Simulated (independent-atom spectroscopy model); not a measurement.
## X-ray reflectivity of Nb / B₄C / InSb / Si

Calculated: specular X-ray reflectivity by Parratt recursion with Névot-Croce roughness and Henke factors; no beam divergence or background; θ is the grazing angle of incidence, not 2θ. Photon energy 6930.3 eV; layers from the top.

```tsv
layer	density (g/cm³)	thickness (nm)	roughness of its top (nm)
Nb	7.96	37.3	0.17
B₄C	2.27	4.47	0.9
InSb	5.24	23.9	0.3
Si	2.33	substrate	0.3
```

```
θ (°)  log₁₀ R
 0.07    -0.01
 0.09    -0.01
 0.11    -0.02
 0.13    -0.02
 0.15    -0.02
 0.17    -0.03
 0.19    -0.03
 0.21    -0.04
 0.23    -0.04
 0.25    -0.05
 0.27    -0.05
 0.29    -0.06
 0.31    -0.07
 0.33    -0.07
 0.35    -0.09
 0.37    -0.10
 0.39    -0.12
 0.41    -0.15
 0.43    -0.21
 0.45    -0.36
 0.47    -0.64
 0.49    -0.64
 0.51    -0.93
 0.53    -1.27
 0.55    -1.04
 0.57    -1.05
 0.59    -1.32
 0.61    -1.92
 0.63    -1.52
 0.65    -1.26
 0.67    -1.42
 0.69    -1.96
 0.71    -2.19
 0.73    -1.88
 0.75    -1.68
 0.77    -1.66
 0.79    -1.95
 0.81    -2.76
 0.83    -2.26
 0.85    -1.93
 0.87    -1.98
 0.89    -2.20
 0.91    -2.41
 0.93    -2.69
 0.95    -2.60
 0.97    -2.25
 0.99    -2.20
 1.01    -2.49
 1.03    -2.87
 1.05    -2.68
```

The reflectivity stays below one half from 0.45° on. Away from its ends the grid shows 6 minima deeper than 0.02 in log₁₀ R, and log₁₀ R is -2.7 at 1.05°. Above the critical angle this step would barely resolve the fastest fringes.
